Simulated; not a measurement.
Input file for the program:

Input:
```yaml
crystal:
  lattice:
    - [-1.767178751, 1.767178751, 4.4556876771]
    - [1.767178751, -1.767178751, 4.4556876771]
    - [1.767178751, 1.767178751, -4.4556876771]
  atoms:
    - { symbol: Sc, position: [0.0, 0.0, 0.0] }
    - { symbol: Ag, position: [0.6668618724, 0.6668618724, 0.0] }
    - { symbol: Ag, position: [0.3331381276, 0.3331381276, 0.0] }
kpoints:
  mp_grid: { grid: [16, 16, 16] }
  band_path:
    path:
      - [[0.0, 0.0, 0.0], [0.0, 0.0, 0.5], [0.25, 0.25, 0.25], [0.0, 0.5, 0.0], [0.0, 0.0, 0.0], [0.5, 0.5, -0.5], [0.2893252496, 0.7106747504, -0.2893252496]]  # Γ-X-P-N-Γ-M-S
      - [[-0.2893252496, 0.2893252496, 0.2893252496], [0.0, 0.0, 0.0]]  # S_0-Γ
      - [[0.0, 0.0, 0.5], [-0.0786504992, 0.0786504992, 0.5]]  # X-R
      - [[0.5, 0.5, -0.0786504992], [0.5, 0.5, -0.5]]  # G-M
    npoints: 12
hamiltonian:
  xc: r2scan
  pseudopotentials: { kind: paw }
scf:
  n_extra_bands: 8
  convergence: { dr2_threshold: 0.0000000001 }
  occupations: { method: gaussian, width: 0.1 }
checkpoint: { write: metal.run }
output:
  forces: true
  stress: true
  eigenvalues: true
  cutoff_correction: 700 eV
  dos:
    e_range: [-15.0, 12.0]
    de: 0.05
    nscf_kmesh: { grid: [25, 25, 25] }
    projected: { site_lists: { cell: [Ag, Sc] } }
```

Output (shortened):

```
basis.fft_grid_basis auto: the FFT boxes are laid along the combinations [[1, 0, 1], [0, 1, 1], [0, 0, 1]] of the cell's own vectors, 3.534, 3.534 and 5.109 Å …
Pseudopotential: Sc, paw, valence charge 11
Pseudopotential: Ag, paw, valence charge 19
Functional definition: r2SCAN
Crystal: 3 atoms, lattice volume = 55.659 Å³
Basis set: ecut = 500 eV, 1413 PW (Γ), FFT grids on a1+a3, a2+a3, a3, exchange–correlation on 108×108×160 points (64 copies of the dense FFT grid, shifted against one another)
Bands: 33, of which v1, the nominal top of the filled ones, is band 25 counted from 1 (24 counted from 0)
Symmetry: 16 space group operations
Space group: I4/mmm (ITA 139), of the structure as read, at distance tolerance 3.8e-5 Å
k-points: 349 of 4096
SCF iter   1: F=—  HF=-17349.382764 eV  |F-HF|=—  |Δ(HF+E_count)|=         —  Δρ=1.40e-2  dr2=1.82e-1  dr2_τ=8.05e-3  ethr=1.77e-3  ⟨swp⟩=5.1  Hψ=38892  notcnv=0
preconditioner: auto → Kerker (q_TF=auto, 2.671 Å⁻¹)
SCF iter   2: F=—  HF=-17349.383494 eV  |F-HF|=—  |Δ(HF+E_count)|=   7.30e-4  Δρ=5.71e-3  dr2=3.02e-2  dr2_τ=1.45e-3  ethr=3.72e-4  ⟨swp⟩=2.0  Hψ=16226  notcnv=0  defer=1013
SCF iter   3: F=—  HF=-17349.378331 eV  |F-HF|=—  |Δ(HF+E_count)|=   5.16e-3  Δρ=1.98e-3  dr2=2.30e-3  dr2_τ=2.13e-4  ethr=6.17e-5  ⟨swp⟩=2.0  Hψ=12809  notcnv=0  defer=1013
SCF iter   4: F=—  HF=-17349.378809 eV  |F-HF|=—  |Δ(HF+E_count)|=   4.78e-4  Δρ=6.96e-4  dr2=2.10e-4  dr2_τ=2.10e-5  ethr=4.68e-6  ⟨swp⟩=2.6  Hψ=14823  notcnv=0  defer=1013
SCF iter   5: F=—  HF=-17349.378875 eV  |F-HF|=—  |Δ(HF+E_count)|=   6.58e-5  Δρ=1.95e-4  dr2=2.68e-5  dr2_τ=1.23e-6  ethr=4.28e-7  ⟨swp⟩=2.1  Hψ=15381  notcnv=0  defer=1013
SCF iter   6: F=—  HF=-17349.378896 eV  |F-HF|=—  |Δ(HF+E_count)|=   2.14e-5  Δρ=4.72e-5  dr2=9.06e-7  dr2_τ=5.65e-8  ethr=5.46e-8  ⟨swp⟩=2.0  Hψ=14906  notcnv=0  defer=1013
SCF iter   7: F=—  HF=-17349.378897 eV  |F-HF|=—  |Δ(HF+E_count)|=   2.22e-7  Δρ=1.60e-5  dr2=1.98e-7  dr2_τ=2.11e-9  ethr=1.85e-9  ⟨swp⟩=2.0  Hψ=14986  notcnv=0  defer=1013
SCF iter   8: F=—  HF=-17349.378897 eV  |F-HF|=—  |Δ(HF+E_count)|=   2.24e-7  Δρ=4.27e-6  dr2=1.62e-8  dr2_τ=3.87e-10  ethr=4.04e-10  ⟨swp⟩=2.0  Hψ=15817  notcnv=0  defer=1013
SCF iter  10: F=-17349.378897 eV  HF=-17349.378897 eV  |F-HF|=1.09e-11  |Δ(HF+E_count)|=  7.13e-10  Δρ=2.62e-7  dr2=4.79e-11  dr2_τ=1.45e-12  ethr=1.00e-12  ⟨swp⟩=8.7  Hψ=43691  notcnv=0
SCF 1 converged in 10 iterations: F = -17349.378897 eV  dr2 = 4.79e-11
NSCF: frozen V_eff on 112 k-points
NSCF: frozen V_eff on 1183 k-points
SCF converged after 10 iterations
Free energy (F): -17349.378897 eV
Harris-Foulkes:  -17349.378897 eV  (|F-HF|=1.09e-11)
Internal energy: -17349.373987 eV  (E = F + TS)
E sigma→0 (E₀):  -17349.376442 eV
Entropy (-TS):   -0.004910 eV (-1.637 meV/atom)
Estimated correction to a cutoff of 700 eV: -0.006007 eV
Fermi energy:    15.115982 eV
--- Per-component energies (eV) ---
  E_band       = -734.437874
  E_kinetic    = 1315.872040
  E_local      = -5684.470432  (includes V_loc(G=0)·N_el)
  E_nonlocal   = 238.491805
  E_hartree    = 2494.244755
  E_xc         = -459.154919
  E_vxc        = -671.899801  (∫ρ·V_xc dr)
  E_paw        = -8804.305875  (= ΣΔE_a)
  E_vpaw       = -969.238095  (= ΣTr[D̂ρ^β])
  E_aug_tail   = 0.000125  (compensation charges beyond the density's cutoff)
  E_vtau       = 48.316870  (kinetic-family band-sum trace: ∫τ·v_τ [+ j·A + Jᵃ·Aᵃ] dr)
  E_ewald      = -6448.794373
  E_core_change = -1.257113  (= ΣΔE_core)
  E_smearing   = -0.004910  (= −TS)
  E_closure    = 0.000000  (closes the sum)
  Σ components = -17349.378897   (vs F -17349.378897, Δ=0.00e0)
  [band-id]    e_kinetic+e_local+e_nonlocal+2·e_hartree+e_vxc+e_vpaw+e_augmentation_tail+e_vtau = -734.437979   (vs E_band -734.437874, Δ=-1.04e-4)
--- Forces (eV/Å), atoms counted from 1 ---
  atom   1  Sc     0.00000000     0.00000000     0.00000000
  atom   2  Ag     0.00000000     0.00000000     0.00005712
  atom   3  Ag     0.00000000     0.00000000    -0.00005712
  max |Σ_I F_I| component: 2.43e-17 eV/Å
--- Stress (GPa, compression-positive) ---
       -0.000153       0.000000       0.000000
        0.000000      -0.000153       0.000000
        0.000000       0.000000       0.000464
  P = ⅓ Tr σ = 0.0001 GPa (0.001 kbar)
--- Band table (eV; the first three rows and the last of 349) ---
  k-point 0: bands = ["-80.0821", "-80.0691", "-42.7008", "-42.6731", "-42.6731", "-42.6365", "-42.6240", "-42.6240", "-37.0615", "-14.7093", "-14.6427", "-14.6427", "7.5563", "8.9599", "9.3439", "9.5296", "9.7436", "9.9843", "9.9867", "9.9867", "10.1466", …
  k-point 1: bands = ["-80.0819", "-80.0693", "-42.7009", "-42.6736", "-42.6727", "-42.6355", "-42.6258", "-42.6240", "-37.0609", "-14.7085", "-14.6464", "-14.6461", "7.6701", "8.9895", "9.3602", "9.4935", "9.7136", "9.8895", "9.9759", "9.9859", "10.1600", …
  k-point 2: bands = ["-80.0812", "-80.0698", "-42.7011", "-42.6751", "-42.6714", "-42.6327", "-42.6309", "-42.6239", "-37.0592", "-14.7062", "-14.6570", "-14.6557", "7.9921", "9.0756", "9.3569", "9.4052", "9.7209", "9.7713", "9.9266", "9.9862", "10.1668", …
  k-point 348: bands = ["-80.0801", "-80.0711", "-42.6760", "-42.6760", "-42.6701", "-42.6680", "-42.6210", "-42.6210", "-37.0603", "-14.7147", "-14.6420", "-14.6420", "8.6677", "8.6686", "9.0582", "9.5988", "9.5988", "9.6696", "10.1204", "10.3430", …
```

Cost: roughly 4 core-minutes on shared cores.

The first step of the workflow began from a Materials Project structure, measured or hypothetical; the Crystallography Open Database copy checked does not list it. Whether it is the stable phase at ambient conditions was not checked. The cell was relaxed with r²SCAN under the symmetry of its start; its stability against distortions is not shown here. No spin polarisation was allowed. Spin–orbit coupling is left out wherever it is not named.

Potentials: the later of the program's two PAW sets.

The program is a plane-wave DFT code.
